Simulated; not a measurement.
ZnCdO2 in space group P3m1 (No. 156; Zn on 1a, Cd on 1c, O on 1c, O on 1a) under volume change, DFT-r²SCAN with PAW potentials, shape and atoms relaxed at each volume.

```
V (Å³/atom)  E − E(relaxed) (meV/atom)  P (GPa)  gap on the k-mesh (eV)
-----------  -------------------------  -------  ----------------------
12.660                            48.7    13.46                    0.42
13.078                            20.5     8.29                    0.42
13.495                             4.9     3.83                    0.43
13.913                             0.0     0.00                    0.43
14.330                             4.4    -3.29                    0.43
14.747                            16.7    -6.11                    0.43
15.165                            35.9    -8.51                    0.42
```

Task: What does a third-order Birch–Murnaghan fit give for V₀, B₀ and B′?

Result: V₀ = 13.91 Å³/atom, B₀ = 118 GPa, B′ = 4.1.

The workflow started from a Materials Project entry (that database holds measured and hypothetical structures alike); the Crystallography Open Database copy checked does not list it. Whether it is the stable phase at ambient conditions was not checked. The cell was relaxed with r²SCAN under the symmetry of its start; of distortions, only those at the zone centre were tested. Spin–orbit coupling is left out wherever it is not named.

Potentials: the later of the program's two PAW sets.
